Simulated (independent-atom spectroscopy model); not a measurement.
Angle-resolved photoemission from 0.44 nm ZrN on SiO₂

Calculated: angle-resolved photoelectron peak ratio of a uniform film on a substrate, with effective attenuation lengths from TPP-2M inelastic mean free paths (nominal band gaps) corrected for elastic scattering by the single-scattering albedo, Dirac-Hartree-Slater cross sections, magic-angle geometry in the dipole approximation. Angles are from the surface normal. Film ZrN (6.3 g/cm³) on SiO₂ (2.2 g/cm³), photon energy 9251.7 eV, peaks Zr 2s (film) and Si 1s (substrate).

Attenuation lengths: 8.12 nm for the film peak in the film, 8.86 nm for the substrate peak in the film and 15.2 nm in the substrate.

The ratio is R = R∞·[1 − exp(−d/(L_f cos θ))]/exp(−d/(L_s cos θ)), with L_f and L_s the first two lengths and R∞ = 2.175 the ratio of the bulk signals, which holds the third.

| emission angle (°) | film/substrate ratio |
| --- | --- |
| 0 | 0.121 |
| 10 | 0.122 |
| 20 | 0.128 |
| 30 | 0.140 |
| 40 | 0.158 |
| 45 | 0.172 |
| 50 | 0.190 |
| 55 | 0.214 |
